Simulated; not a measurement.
# Collinear states of HfZrV4

Computed with DFT r2SCAN, scalar-relativistic, plane waves, PAW.

```yaml
crystal:
  lattice:
    - [0.00000, 3.66777, 3.66777]
    - [3.66777, 0.00000, 3.66777]
    - [3.66777, 3.66777, 0.00000]
  atoms:
    - { symbol: Zr, position: [0.00000, 0.00000, 0.00000] }
    - { symbol: Hf, position: [0.75000, 0.75000, 0.75000] }
    - { symbol: V, position: [0.37509, 0.37509, 0.37509] }
    - { symbol: V, position: [0.87472, 0.37509, 0.37509] }
    - { symbol: V, position: [0.37509, 0.37509, 0.87472] }
    - { symbol: V, position: [0.37509, 0.87472, 0.37509] }
```

```json
{
 "plane-wave cutoff": "500 eV",
 "Γ-centred k-mesh": "8×8×8",
 "occupation rule": "Gaussian smearing, 0.1 eV",
 "list of starting moments (μB, in atom order)": "0 0 3.5 3.5 3.5 3.5",
 "check for lower electronic states after the SCF": "off"
}
```

All runs keep this geometry, which isn't relaxed for the lowest state (largest force there 0.011 eV/Å, pressure 1.4 GPa) and needn't be a stable compound; relaxing each order can shift differences of a few meV. r2SCAN tends to overstate moments in metals, so a weak moment here may be absent in the real material. Site moments are spin moments in atom-centred spheres that scale with the neighbour distance. The states are those that the runs reached from these starts; a lower one can exist. No antiferromagnetic start is among these.

Problem. Starts tried: no spin; large parallel starting moments. Which state comes out lowest, and what are the moments?

Solution. The lowest state is ferromagnetic, reached from the start “large parallel starting moments”, with site moments (μB) V +0.57 (×4).

```tsv
start	ends	energy above lowest (meV/atom)	site moments (μB)	gap on mesh (eV)	P (GPa)
no spin	non-magnetic	10.2	none over 0.05	metal	-1.5
large parallel starting moments	ferromagnetic	0.00	V +0.57 (×4)	metal	1.4
```

Cost: 2 runs of about 10 core-minutes in all, on Arm Neoverse V2 (shared hosts).